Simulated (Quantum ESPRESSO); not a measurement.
Field gradients of CaI2 from the PAW reconstruction of the field gradient on a scalar-relativistic PBE ground state (a modified build of Quantum ESPRESSO, JTH datasets), 20 Ha, k-mesh 6×6×3 through Γ:

```
CELL_PARAMETERS angstrom
      4.52897     0.00000     0.00000
     -2.26448     3.92220     0.00000
      0.00000     0.00000     7.20983
ATOMIC_POSITIONS crystal
  Ca 0.00000 0.00000 0.00000
  I  0.33333 0.66667 0.23875
  I  0.66667 0.33333 0.76125
```
The cell was made here from a computed Materials Project entry: I2 and its equivalents moved by 0.04 Å along (0.00, 0.00, -1.00), space group kept. The parent is CaI2 in P-3m1; whether this form has been observed was not checked. Stability against distortions was not tested. The layers lie 3.8 Å apart; this gap hangs on dispersion, and neither it nor the stacking was checked against the measured crystal.

Vzz is the sum of three terms, each taken along its main axis: the smooth valence density, the ions (nucleus and frozen core) with the augmentation charges of all other spheres, and the all-electron minus smooth density in the atom's own sphere. The split hangs on the datasets.  Cores are frozen. Ca, I had no test against all-electron runs. Spin–orbit coupling is left out, a limit on I.

```json
[
 {"site": "Ca (atom 1)", "smooth valence density": "0.097", "ions and other spheres": "-0.097", "own sphere": "…", "Vzz (a.u.)": "…"},
 {"site": "I (atoms 2, 3)", "smooth valence density": "0.009", "ions and other spheres": "-0.012", "own sphere": "…", "Vzz (a.u.)": "…"}
]
```

What belongs in the gaps?


- Ca (atom 1), own sphere: 0.050
- Ca (atom 1), Vzz (a.u.): 0.050
- I (atoms 2, 3), own sphere: -0.360
- I (atoms 2, 3), Vzz (a.u.): -0.364
